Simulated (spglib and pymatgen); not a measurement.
RbAlF₄: a form to analyse

```cif
data_AlF4Rb
_chemical_formula_sum 'Rb1 Al1 F4'
_space_group_name_H-M_alt 'P4/mmm'
_space_group_IT_number 123
_space_group_name_Hall '-P 4 2'
_cell_length_a 3.64662
_cell_length_b 3.64662
_cell_length_c 6.27332
_cell_angle_alpha 90.000
_cell_angle_beta 90.000
_cell_angle_gamma 90.000
loop_
_atom_site_label
_atom_site_type_symbol
_atom_site_symmetry_multiplicity
_atom_site_Wyckoff_symbol
_atom_site_fract_x
_atom_site_fract_y
_atom_site_fract_z
_atom_site_occupancy
Rb1 Rb 1 a 0.00000 0.00000 0.00000 1
Al1 Al 1 d 0.50000 0.50000 0.50000 1
F1 F 2 h 0.50000 0.50000 0.21837 1
F2 F 2 e 0.00000 0.50000 0.50000 1
```

Which lines does a powder of this crystal give with neutron radiation (λ = 1.5401 Å)?

Simulated powder pattern, neutron, λ = 1.5401 Å (kinematic, ideal powder, no thermal factors, coherent scattering alone; the 30 strongest lines at most, above 1 %, up to 2θ = 90°):

| 2θ (°) | d (Å) | I/Imax (%) | hkl |
|---|---|---|---|
| 14.10 | 6.273 | 15 | (001) |
| 24.38 | 3.647 | 20 | (100) |
| 28.28 | 3.153 | 35 | (101) |
| 28.42 | 3.137 | 16 | (002) |
| 34.75 | 2.579 | 19 | (110) |
| 37.67 | 2.385 | 88 | (111) |
| 37.79 | 2.378 | 59 | (102) |
| 43.22 | 2.091 | 11 | (003) |
| 45.49 | 1.992 | 27 | (112) |
| 49.96 | 1.823 | 100 | (200) |
| 50.24 | 1.814 | 51 | (103) |
| 52.18 | 1.751 | 5.0 | (201) |
| 56.35 | 1.631 | 8.8 | (210) |
| 56.60 | 1.624 | 11 | (113) |
| 58.40 | 1.578 | 20 | (211) |
| 58.48 | 1.576 | 18 | (202) |
| 58.81 | 1.568 | 31 | (004) |
| 64.31 | 1.447 | 49 | (212) |
| 68.16 | 1.374 | 22 | (203) |
| 70.16 | 1.340 | 5.6 | (114) |
| 73.35 | 1.289 | 57 | (220) |
| 73.57 | 1.286 | 58 | (213) |
| 80.37 | 1.193 | 6.4 | (301) |
| 80.45 | 1.192 | 12 | (222) |
| 80.73 | 1.189 | 82 | (204) |
| 83.79 | 1.153 | 9.8 | (310) |
| 85.52 | 1.134 | 51 | (311) |
| 85.60 | 1.133 | 17 | (302) |
| 86.09 | 1.128 | 52 | (115) |
| 89.12 | 1.097 | 16 | (223) |

Coordinates from mp-5479 of the Materials Project (computed, not measured). By spglib and pymatgen, symprec 0.01 Å.
